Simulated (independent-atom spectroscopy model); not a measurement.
**X-ray reflectivity of IrO₂ / ZnO / Ni / Si**

Simulated: specular X-ray reflectivity by Parratt recursion with Névot-Croce roughness and Henke factors; no beam divergence or background; θ is the grazing angle of incidence, not 2θ. Photon energy 8047.8 eV; layers from the top.

```
layer  density (g/cm³)  thickness (nm)  roughness of its top (nm)
 IrO₂            10.72            1.92                       0.64
  ZnO             5.36            17.6                       0.46
   Ni             7.63            31.8                       0.65
   Si             2.33       substrate                       0.85
```

```tsv
θ (°)	log₁₀ R
0.07	-0.01
0.09	-0.01
0.11	-0.02
0.13	-0.02
0.15	-0.03
0.17	-0.03
0.19	-0.03
0.21	-0.04
0.23	-0.05
0.25	-0.05
0.27	-0.06
0.29	-0.08
0.31	-0.10
0.33	-0.17
0.35	-0.93
0.37	-0.25
0.39	-0.82
0.41	-0.62
0.43	-1.42
0.45	-1.29
0.47	-1.36
0.49	-1.82
0.51	-1.09
0.53	-1.20
0.55	-1.76
0.57	-1.46
0.59	-1.42
0.61	-2.01
0.63	-2.20
0.65	-1.72
0.67	-1.88
0.69	-2.25
0.71	-1.84
0.73	-1.70
0.75	-1.94
0.77	-2.32
0.79	-2.12
0.81	-2.06
0.83	-2.42
0.85	-2.73
0.87	-2.30
0.89	-2.22
0.91	-2.45
0.93	-2.56
0.95	-2.33
0.97	-2.30
0.99	-2.56
1.01	-2.86
1.03	-2.71
1.05	-2.65
```

The reflectivity stays below one half from 0.39° on. Away from its ends the grid shows 11 minima deeper than 0.02 in log₁₀ R, and log₁₀ R is -2.7 at 1.05°.
